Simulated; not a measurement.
Consider the following.

HfTc (CsCl type, space group No. 221), a = b = c = 3.2668 Å, α = β = γ = 90.00°.

This is the PBE-relaxed structure.

Task: All from the unnamed program at the PBE level (PAW), unless another level is named. Predict the formation energy from the elements (no fitted shifts).

Result: -0.44 eV/atom.

Task: Next, the density of states at the Fermi level?

Result: 0.81 states/eV per atom (mean over ±0.08 eV).

Space group Pm-3m (CsCl type). The first step of the workflow began from a Materials Project structure, measured or hypothetical; the Crystallography Open Database files this formula in space group No. 221, but the cells were not matched. Whether it is the stable phase at ambient conditions was not checked. The PBE relaxation kept the symmetry of its start; its stability against distortions is not shown here. No spin polarisation was allowed. The references are the lowest solids computed at this level, not always the standard phases. Spin–orbit coupling is left out wherever it is not named.

Potentials: the later of the program's two PAW sets.
